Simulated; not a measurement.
Input file for the program:

Input:
```yaml
crystal:
  lattice:
    - [1.2281145122, -2.1263186885, 0.0]
    - [1.2281145122, 2.1263186885, 0.0]
    - [0.0, 0.0, 7.1499168347]
  atoms:
    - { symbol: C, position: [0.5833428734, 0.4166571266, 0.75010642] }
    - { symbol: C, position: [0.4166571266, 0.5833428734, 0.24989358] }
    - { symbol: C, position: [0.9166571266, 0.0833428734, 0.75010642] }
    - { symbol: C, position: [0.0833428734, 0.9166571266, 0.24989358] }
kpoints:
  mp_grid: { grid: [19, 19, 6] }
  band_path:
    path:
      - [[0.0, 0.0, 0.0], [-0.5, 0.5, 0.0], [-0.3333990345, 0.6666009655, 0.0]]  # Γ-Y-C_0
      - [[0.3333990345, 0.3333990345, 0.0], [0.0, 0.0, 0.0], [0.0, 0.0, 0.5], [0.3333990345, 0.3333990345, 0.5]]  # Σ_0-Γ-Z-A_0
      - [[-0.3333990345, 0.6666009655, 0.5], [-0.5, 0.5, 0.5], [-0.5, 0.5, 0.0]]  # E_0-T-Y
      - [[0.0, 0.0, 0.0], [0.0, 0.5, 0.0], [0.0, 0.5, 0.5], [0.0, 0.0, 0.5], [-0.5, 0.5, 0.5]]  # Γ-S-R-Z-T
    npoints: 10
hamiltonian:
  xc: r2scan
  pseudopotentials: { kind: paw }
scf:
  n_extra_bands: 8
  convergence: { dr2_threshold: 0.0000000001 }
  occupations: { method: gaussian, width: 0.05 }
checkpoint: { write: metal.run }
output:
  forces: true
  stress: true
  eigenvalues: true
  cutoff_correction: 700 eV
  dos:
    e_range: [-15.0, 12.0]
    de: 0.05
    nscf_kmesh: { grid: [29, 29, 9] }
    projected: { site_lists: { cell: [C] } }
```

Output (shortened):

```
Pseudopotential: C, paw, valence charge 4
Functional definition: r2SCAN
Crystal: 4 atoms, lattice volume = 37.342 Å³
Basis set: ecut = 500 eV, 957 PW (Γ), exchange–correlation on 72×72×216 points (64 copies of the dense FFT grid, shifted against one another)
Bands: 16, of which v1, the nominal top of the filled ones, is band 8 counted from 1 (7 counted from 0)
Symmetry: 8 space group operations
Space group: Cmme (ITA 67), of the structure as read, at distance tolerance 3.3e-5 Å
k-points: 400 of 2166
SCF iter   1: F=—  HF=-1006.594798 eV  |F-HF|=—  |Δ(HF+E_count)|=         —  Δρ=7.45e-3  dr2=5.68e-3  dr2_τ=8.26e-1  ethr=1.77e-3  ⟨swp⟩=6.3  Hψ=33245  notcnv=0  defer=359
preconditioner: auto → none
SCF iter   2: F=—  HF=-1006.670711 eV  |F-HF|=—  |Δ(HF+E_count)|=   7.59e-2  Δρ=4.73e-3  dr2=2.40e-3  dr2_τ=1.15e-4  ethr=3.55e-5  ⟨swp⟩=2.0  Hψ=15006  notcnv=0  defer=994
SCF iter   3: F=—  HF=-1006.671004 eV  |F-HF|=—  |Δ(HF+E_count)|=   2.93e-4  Δρ=2.12e-3  dr2=7.21e-4  dr2_τ=6.73e-5  ethr=1.50e-5  ⟨swp⟩=2.4  Hψ=9627  notcnv=0  defer=994
SCF iter   4: F=—  HF=-1006.670916 eV  |F-HF|=—  |Δ(HF+E_count)|=   8.83e-5  Δρ=9.23e-4  dr2=1.36e-4  dr2_τ=4.31e-6  ethr=4.50e-6  ⟨swp⟩=1.0  Hψ=5489  notcnv=0  defer=994
SCF iter   5: F=—  HF=-1006.670898 eV  |F-HF|=—  |Δ(HF+E_count)|=   1.80e-5  Δρ=1.13e-4  dr2=2.09e-6  dr2_τ=7.67e-8  ethr=8.52e-7  ⟨swp⟩=2.2  Hψ=8619  notcnv=0  defer=994
SCF iter   6: F=—  HF=-1006.670897 eV  |F-HF|=—  |Δ(HF+E_count)|=   1.09e-7  Δρ=2.24e-5  dr2=2.10e-7  dr2_τ=4.63e-9  ethr=1.31e-8  ⟨swp⟩=2.7  Hψ=8388  notcnv=0  defer=994
SCF iter   7: F=—  HF=-1006.670897 eV  |F-HF|=—  |Δ(HF+E_count)|=   3.35e-8  Δρ=7.97e-6  dr2=1.05e-8  dr2_τ=1.07e-9  ethr=1.31e-9  ⟨swp⟩=2.5  Hψ=7644  notcnv=0  defer=994
SCF iter   8: F=—  HF=-1006.670897 eV  |F-HF|=—  |Δ(HF+E_count)|=   7.72e-9  Δρ=2.23e-6  dr2=8.46e-10  dr2_τ=6.11e-11  ethr=6.54e-11  ⟨swp⟩=2.1  Hψ=8585  notcnv=0  defer=994
SCF iter   9: F=-1006.670897 eV  HF=-1006.670897 eV  |F-HF|=3.30e-12  |Δ(HF+E_count)|=  1.57e-10  Δρ=3.11e-7  dr2=1.71e-11  dr2_τ=5.60e-13  ethr=1.00e-12  ⟨swp⟩=9.4  Hψ=28349  notcnv=0
SCF 1 converged in 9 iterations: F = -1006.670897 eV  dr2 = 1.71e-11
NSCF: frozen V_eff on 114 k-points
NSCF: frozen V_eff on 1125 k-points
SCF converged after 9 iterations
Free energy (F): -1006.670897 eV
Harris-Foulkes:  -1006.670897 eV  (|F-HF|=3.30e-12)
Internal energy: -1006.670897 eV  (E = F + TS)
E sigma→0 (E₀):  -1006.670897 eV
Estimated correction to a cutoff of 700 eV: -0.009668 eV
Fermi energy:    6.279298 eV
--- Per-component energies (eV) ---
  E_band       = -54.879755
  E_kinetic    = 363.473487
  E_local      = -679.999875  (includes V_loc(G=0)·N_el)
  E_nonlocal   = 107.804527
  E_hartree    = 213.904060
  E_xc         = -188.848655
  E_vxc        = -261.617429  (∫ρ·V_xc dr)
  E_paw        = -403.517808  (= ΣΔE_a)
  E_vpaw       = -27.017689  (= ΣTr[D̂ρ^β])
  E_aug_tail   = 0.000021  (compensation charges beyond the density's cutoff)
  E_vtau       = 14.669027  (kinetic-family band-sum trace: ∫τ·v_τ [+ j·A + Jᵃ·Aᵃ] dr)
  E_ewald      = -419.387560
  E_core_change = -0.099095  (= ΣΔE_core)
  E_smearing   =  0.000000  (= −TS)
  E_closure    =  0.000000  (closes the sum)
  Σ components = -1006.670897   (vs F -1006.670897, Δ=0.00e0)
  [band-id]    e_kinetic+e_local+e_nonlocal+2·e_hartree+e_vxc+e_vpaw+e_augmentation_tail+e_vtau = -54.879811   (vs E_band -54.879755, Δ=-5.66e-5)
--- Forces (eV/Å), atoms counted from 1 ---
  atom   1  C      0.00000000    -0.00095653    -0.00026853
  atom   2  C      0.00000000     0.00095653     0.00026853
  atom   3  C      0.00000000     0.00095653    -0.00026853
  atom   4  C      0.00000000    -0.00095653     0.00026853
  max |Σ_I F_I| component: 3.33e-16 eV/Å
--- Stress (GPa, compression-positive) ---
        0.046345       0.000000       0.000000
        0.000000       0.019358       0.000000
        0.000000       0.000000      -0.032202
  P = ⅓ Tr σ = 0.0112 GPa (0.112 kbar)
--- Band table (eV; the first three rows and the last of 400) ---
  k-point 0: bands = ["-14.5983", "-14.4206", "-2.4724", "-1.0262", "3.0944", "3.0999", "3.1062", "3.1136", "10.2300", "15.0713", "15.1039", "15.1240", "15.1330", "15.8878", "18.8125", "18.9058"]
  k-point 1: bands = ["-14.5868", "-14.4329", "-2.3888", "-1.1407", "3.0957", "3.1003", "3.1058", "3.1123", "10.5164", "15.0753", "15.1052", "15.1226", "15.1288", "15.2603", "18.8186", "18.8993"]
  k-point 2: bands = ["-14.5552", "-14.4663", "-2.1526", "-1.4369", "3.0992", "3.1014", "3.1046", "3.1088", "11.3225", "13.9288", "15.0865", "15.1087", "15.1174", "15.1188", "18.8352", "18.8817"]
  k-point 399: bands = ["-9.2268", "-9.2263", "-7.4860", "-7.4856", "-0.4905", "-0.4904", "3.6979", "3.7006", "8.2524", "8.2549", "14.1103", "14.1112", "18.7210", "18.7262", "20.1339", "20.1383"]
```

Cost: roughly 60 core-seconds on shared cores.

Space group Fmmm. The workflow started from a Materials Project entry (that database holds measured and hypothetical structures alike); the Crystallography Open Database files this formula in space group No. 69, but the cells were not matched. It is not the phase usual at ambient conditions (space group No. 194, 227). Symmetry was held in the r²SCAN relaxation; its stability against distortions is not shown here. A crystal of weakly bound layers computed without a dispersion correction: the cell and the soft elastic constants depend strongly on that. Point labels and valley counts follow the cell and symmetry of the run, lower than the named group.

Potentials: the later of the program's two PAW sets.

The program is a plane-wave DFT code.
